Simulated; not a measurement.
# CsNdTe$_{2}$: computed property card

CsNdTe2:
```xyz
4
Lattice="2.3435 1.3530 8.8960 -2.3435 1.3530 8.8960 0.0000 -2.7060 8.8960" Properties=species:S:1:pos:R:3 pbc="T T T"
Cs     0.0000     0.0000    13.3440
Nd     0.0000     0.0000     0.0000
Te     0.0000     0.0000     7.1822
Te     0.0000     0.0000    19.5057
```
Starting moments (μB, in the order of the atoms Cs Nd Te Te): 0.0 3.2 -0.1 -0.1.

Space group R-3m (No. 166); conventional cell a = 4.687 Å, b = 4.687 Å, c = 26.688 Å, α = 90.00°, β = 90.00°, γ = 120.00°.

Method: r²SCAN (plane waves, PAW). Geometry: relaxed at this level of theory. Other levels are named where they apply.

**Cell and energy**

- Volume per atom: 42.31 Å³
- Density: 5.22 g/cm³

**Electronic structure**

* **Band gap**: 0.90 eV (indirect)
* **Valence-band maximum**: at Γ
* **Conduction-band minimum**: at L (3 equivalent valleys)
* **Smallest direct gap on the standard path**: 1.23 eV
* **Electron effective mass**: 4.5, 15, 19 mₑ (principal values)
* **Weight of the conduction-edge state by species (Voronoi cells)**: Nd 98 %
* **Weight of the valence-edge state by species (Voronoi cells)**: Te 85 %, Nd 13 %

**Magnetism**

- Magnetic order = ferromagnetic
- Net moment = 0.75 μB per atom

The workflow started from an entry of the Crystallography Open Database (COD). Whether it is the stable phase at ambient conditions was not checked. Symmetry was held in the r²SCAN relaxation; whether a distortion lowers the energy is not shown. The final state is ferromagnetic, the only order run, not a proven ground state. The cell computed holds one magnetic atom, so no antiferromagnetic order was within reach. The 4f shell is in the valence, and the state reached may lie above the lowest one. Other orbital occupations within this spin state were not tried. No Hubbard U is applied. Spin–orbit coupling is left out wherever it is not named.

Potentials: the later of the program's two PAW sets.
